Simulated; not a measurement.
A starting guess for IrPt11:

```
CELL_PARAMETERS angstrom
      4.80614     0.00000     0.00000
      0.00000     2.77483     0.00000
     -1.60205     0.00000    13.59383
ATOMIC_POSITIONS crystal
  Pt 0.00000 0.00000 0.00000
  Pt 0.72222 0.00000 0.16667
  Ir 0.94444 0.50000 0.33333
  Pt 0.83333 0.00000 0.50000
  Pt 0.55556 0.00000 0.66667
  Pt 0.77778 0.50000 0.83333
  Pt 0.50000 0.50000 0.00000
  Pt 0.22222 0.50000 0.16667
  Pt 0.44444 0.00000 0.33333
  Pt 0.33333 0.50000 0.50000
  Pt 0.05556 0.50000 0.66667
  Pt 0.27778 0.00000 0.83333
```

### Question
What pressure and largest force component does plane-wave PAW r²SCAN find here?

### Answer
2.0 GPa and 0.34 eV/Å.

### Question
Cell and atoms are relaxed under the start's symmetry. What changes?

### Answer
The volume grows by 0.8 % and the energy changes by -4 meV/atom; space group Pm. Structure at the end of this first relaxation, on a coarse k-mesh:
```
CELL_PARAMETERS angstrom
      4.79883     0.00000     0.00379
      0.00000     2.76865     0.00000
     -1.58889     0.00000    13.74640
ATOMIC_POSITIONS crystal
  Pt 0.00047 0.00000 0.99981
  Pt 0.72501 0.00000 0.16874
  Ir 0.94012 0.50000 0.33131
  Pt 0.83626 0.00000 0.49676
  Pt 0.55677 0.00000 0.66737
  Pt 0.77848 0.50000 0.83376
  Pt 0.50257 0.50000 0.00237
  Pt 0.22052 0.50000 0.16584
  Pt 0.43889 0.00000 0.33196
  Pt 0.33267 0.50000 0.50018
  Pt 0.05532 0.50000 0.66734
  Pt 0.27958 0.00000 0.83455
```

The start of the workflow was typed in or built on a structure type; neither database checked (COD, Materials Project) lists it. Its standing as an ambient phase is unchecked. Symmetry was held in the r²SCAN relaxation; whether a distortion lowers the energy is not shown. The run is not spin-polarised. Scalar-relativistic: spin–orbit coupling is off unless named, which matters more the heavier the elements.

Potentials: the earlier of the program's two PAW sets. The files were generated under PBE; for other functionals the program regenerates the frozen cores, and for LDA and PBEsol the local potential too.
